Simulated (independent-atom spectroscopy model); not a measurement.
# Electron backscattering and penetration of TbMgNi

Material: TbMgNi, density 6.337 g/cm³ (from a DFT-relaxed cell). Monte Carlo simulation with 6000 electron tracks, free-atom Dirac elastic cross sections and the Joy-Luo stopping power; no straggling, secondaries or channelling.

Beam tilt 0° from the normal.

```tsv
beam (keV)	backscatter coefficient	mean exit energy / beam energy	depth holding 99 % of tracks (nm)	median deposition depth (nm)	radius holding 90 % of exits (nm)
3	0.36	0.71	83	25	39
7	0.36	0.73	290	86	140
15	0.38	0.73	940	280	510
```

Run: 0.76 s of CPU time on 1 thread of Intel(R) Xeon(R) Processor @ 2.60GHz (shared host), peak memory 0.87 GiB.
